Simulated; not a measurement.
Simulated powder pattern, neutron, λ = 1.5401 Å (kinematic, ideal powder, no thermal factors, coherent scattering alone; the 30 strongest lines at most, above 1 %, up to 2θ = 90°):

```json
[
 {"2θ (°)": "22.30", "d (Å)": "3.983", "I/Imax (%)": "13"},
 {"2θ (°)": "25.80", "d (Å)": "3.449", "I/Imax (%)": "97"},
 {"2θ (°)": "36.81", "d (Å)": "2.439", "I/Imax (%)": "100"},
 {"2θ (°)": "43.46", "d (Å)": "2.080", "I/Imax (%)": "11"},
 {"2θ (°)": "45.50", "d (Å)": "1.991", "I/Imax (%)": "46"},
 {"2θ (°)": "53.04", "d (Å)": "1.725", "I/Imax (%)": "27"},
 {"2θ (°)": "58.23", "d (Å)": "1.583", "I/Imax (%)": "7.0"},
 {"2θ (°)": "59.90", "d (Å)": "1.542", "I/Imax (%)": "88"},
 {"2θ (°)": "66.31", "d (Å)": "1.408", "I/Imax (%)": "76"},
 {"2θ (°)": "70.91", "d (Å)": "1.328", "I/Imax (%)": "7.1"},
 {"2θ (°)": "78.32", "d (Å)": "1.219", "I/Imax (%)": "31"},
 {"2θ (°)": "82.66", "d (Å)": "1.166", "I/Imax (%)": "8.9"},
 {"2θ (°)": "84.10", "d (Å)": "1.150", "I/Imax (%)": "71"},
 {"2θ (°)": "89.82", "d (Å)": "1.091", "I/Imax (%)": "54"}
]
```

The pattern belongs to a structure relaxed with PBEsol (plane waves, PAW).

Question: Which compound is it?
(A) BeS, rock salt
(B) SiC, rock salt
(C) CsCl, rock salt
(D) Cs, bcc (W type)

Answer: C, CsCl, rock salt

Question: Give the lattice parameters.

Answer: a = 6.898 Å.

Space group Fm-3m (rock salt). The first step of the workflow began from a Materials Project structure, measured or hypothetical; the Crystallography Open Database files this formula in space group No. 225, but the cells were not matched. It is not the phase usual at ambient conditions (space group No. 221). The PBEsol relaxation kept the symmetry of its start; whether a distortion lowers the energy is not shown. Spin–orbit coupling is left out wherever it is not named.

Potentials: the earlier of the program's two PAW sets. The files were generated under PBE; for other functionals the program regenerates the frozen cores, and for LDA and PBEsol the local potential too.
